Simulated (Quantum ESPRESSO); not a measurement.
**Electric field gradients in BeCl2**

```
BeCl2
1.0
   -2.66544     4.99430     2.62055
    2.66544    -4.99430     2.62055
    2.66544     4.99430    -2.62055
Be Cl
2 4
Direct
  0.25000   0.25000   0.00000
  0.75000   0.75000   0.00000
  0.61006   0.29494   0.90500
  0.38994   0.70506   0.09500
  0.88994   0.79494   0.68488
  0.11006   0.20506   0.31512
```
The cell comes from the Materials Project (a computed structure). It is BeCl2 in Ibam; whether this form has been observed was not checked. Stability against distortions was not tested.

Convention: |Vzz| is the largest principal value, η_Q = (Vxx − Vyy)/Vzz, |C_Q| = |eQVzz/h|. Cores are frozen. Against all-electron runs on small test molecules, this scheme's |Vzz| missed by −3 to −9 % on Cl.

Quadrupole moments taken as inputs (sizes, barn, from the tables of PySCF and pymatgen): ⁹Be 0.0529, ³⁵Cl 0.0817.

**Question.** What do the calculations give at each independent site (field gradients by the PAW reconstruction of the field gradient on a scalar-relativistic PBE ground state (a modified build of Quantum ESPRESSO, JTH datasets), 25 Ha, k-mesh 6×6×6 through Γ)?

**Answer.** 
```csv
site,site symmetry,Vzz (a.u.),η_Q,∣C_Q∣ (MHz)
"Be (atoms 1, 2)",222,under 0.02,–,under 0.25 (⁹Be)
"Cl (atoms 3, 4, 5, 6)",m,-1.061,0.05,20.4 (³⁵Cl)
```
